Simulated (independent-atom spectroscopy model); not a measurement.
# YFe₁₀W₂: ion backscattering

Material: YFe₁₀W₂, density 9.884 g/cm³ (from a DFT-relaxed cell). Calculated for a thin film: kinematic factor at the mean atomic weight, Rutherford cross section in the laboratory frame with L'Ecuyer screening, area = atoms × cross section. Energy loss, isotope splitting and nuclear resonances are left out, resolution is ideal, and atoms about as light as the ion give no peak.

Input settings:

```yaml
task: "rbs"
elements: ["Y", "Fe", "W"]
counts: [1, 10, 2]
density: 9.884   # g/cm^3
ion: "He"
ion_energy: 2.0   # MeV
scattering_angle: 160   # deg
```

Conditions: 2 MeV ⁴He ions, scattering angle 160°.

| energy (keV) | assignment | relative intensity | kinematic factor | cross section (b/sr) |
| --- | --- | --- | --- | --- |
| 1514 | Fe | 61.9 | 0.7569 | 0.919 |
| 1679 | Y | 14.0 | 0.8396 | 2.07 |
| 1838 | W | 100.0 | 0.9190 | 7.42 |

Task: How do the shares of the listed intensity compare with the atomic fractions?

Result: W: 56.9 % of the intensity, 15.4 % of the atoms; Fe: 35.2 % of the intensity, 76.9 % of the atoms; Y: 7.9 % of the intensity, 7.7 % of the atoms. The Rutherford cross section grows roughly as Z².
